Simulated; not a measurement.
Starting cell, Na₂S (anti-fluorite):

```
Na2S
1.0
    0.00000     6.56784     6.56784
    3.28392     3.28392     6.56784
    3.28392     3.28392     0.00000
Na S
4 2
Direct
  0.00000   0.25000   0.25000
  0.50000   0.25000   0.25000
  0.00000   0.75000   0.75000
  0.50000   0.75000   0.75000
  0.00000   0.00000   0.00000
  0.50000   0.00000   0.00000
```

The atoms are displaced by Q × the pattern below (from a DFPT mode at X = (0.5, 0.5, 0.0), largest move 1; Q in Å), at fixed cell. It is one choice among 2 degenerate patterns. (q is in reciprocal vectors of the primitive cell; the cell shown is doubled to hold the pattern.)

```csv
atom,x,y,z
Na1,0.631,0.000,0.000
Na2,-0.631,0.000,0.000
Na3,0.631,0.000,0.000
Na4,-0.631,0.000,0.000
S5,0.000,1.000,0.000
S6,0.000,-1.000,0.000
```

All values below come from PBE (plane waves to 420 eV, PAW, scalar-relativistic). k mesh 9×9×9 (Γ-centred), Fermi-Dirac smearing 0.05 eV. E stands for the smeared free energy. Na2S was relaxed with its symmetry unable to fall. The zero of ΔE is the undisplaced structure.

```
Q (Å)   ΔE (meV/cell)
------  -------------
-0.180          135.3
-0.120           60.1
-0.060           15.0
0.000             0.0
0.060            15.0
0.120            60.1
0.180           135.3
```

Q: Which DFPT wavenumber at X = (0.5, 0.5, 0.0) belongs to this mode?
A. 240 cm⁻¹
B. 107 cm⁻¹
C. 210 cm⁻¹
D. 150 cm⁻¹

A: D, 150 cm⁻¹. The curvature of the scan gives 150 cm⁻¹

(For displaced atoms, the force is minus the slope of the energy, and its curvature is a force constant, which sets phonon frequencies.)
